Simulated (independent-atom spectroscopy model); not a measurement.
**X-ray fluorescence of TlS**

Material: TlS, density 7.62 g/cm³ (from a cell in the Crystallography Open Database). Simulated primary fluorescence of a thick homogeneous sample (Sherman equation, xraylib cascade cross sections); no secondary enhancement or detector response. Only a fixed set of main lines is modelled (Kα, Kβ; from Sc Lℓ, Lη, Lα, Lβ1-4,6,15, Lγ1-3; from Gd Mα and Mβ, which are rough), and Siegbahn partners within 80 eV are merged at their weighted mean. Lines under 1 keV or 0.3 % are left out.

Conditions: 15 keV photons, incidence 45°, take-off 45° from the surface.

```tsv
energy (keV)	assignment	relative intensity	depth (μm)
2.270	Tl Mα1,2	4.0	0.95
2.362	Tl Mβ	2.6	1.0
8.953	Tl Lℓ	4.9	3.3
10.172	Tl Lα2	11.2	3.8
10.268	Tl Lα1	100.0	3.9
10.994	Tl Lη	2.1	4.2
11.812	Tl Lβ6	1.6	4.5
12.213	Tl Lβ1	85.7	4.6
12.269	Tl Lβ2,15	25.3	4.6
14.291	Tl Lγ1	14.5	3.9
```

The depth is the 1/e sampling depth of each line in this geometry.

No peak is listed for S: its lines are not excited, lie outside the range or fall under the cut.
